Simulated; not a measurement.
Starting cell, TiPbO3 (tetragonal-perovskite type, space group P4mm):

```yaml
crystal:
  lattice:
    - [3.83823, 0.00000, 0.00000]
    - [0.00000, 3.83823, 0.00000]
    - [0.00000, 0.00000, 4.78543]
  atoms:
    - { symbol: Ti, position: [0.50000, 0.50000, 0.48123] }
    - { symbol: Pb, position: [0.00000, 0.00000, 0.04021] }
    - { symbol: O, position: [0.50000, 0.50000, 0.84479] }
    - { symbol: O, position: [0.50000, 0.00000, 0.36989] }
    - { symbol: O, position: [0.00000, 0.50000, 0.36989] }
```

Two-dimensional scan of atom 3 (O, nearest neighbour Ti at 1.740 Å; its periodic images, 3.8 Å or more away, move with it): u runs along (1.000, 0.000, 0.000), v along (0.000, 0.000, 1.000) (Cartesian). Cell and other atoms are fixed.

These are PBE (plane waves to 420 eV, PAW, scalar-relativistic) values and carry that method's errors. k mesh 7×7×6 (Γ-centred), Fermi-Dirac smearing 0.05 eV. Points where atoms come too close for the PAW data are left out (x in tables, blank in figures). Fu and Fv are the components of the force on the atom. Spin-orbit coupling is left out, though Pb is heavy. The PAW data are the program's earlier set. TiPbO3 is run without spin polarisation. TiPbO3 was relaxed with its symmetry unable to fall.

```tsv
Fv (eV/Å)	u = -0.570	u = -0.285	u = 0.000	u = 0.285	u = 0.570
v = -0.570	x	x	x	x	x
v = -0.285	x	x	x	x	x
v = 0.000	-1.18	-0.39	0.00	-0.39	-1.18
v = 0.285	…	-3.34	-3.40	-3.34	…
v = 0.570	…	-3.18	…	-3.18	…
```

### Question
Fill in the missing entries.

### Answer

- v = 0.285, u = -0.570: -3.22
- v = 0.285, u = 0.570: -3.22
- v = 0.570, u = -0.570: -3.21
- v = 0.570, u = 0.000: -3.21
- v = 0.570, u = 0.570: -3.21

(For displaced atoms, the force is minus the slope of the energy, and its curvature is a force constant, which sets phonon frequencies.)
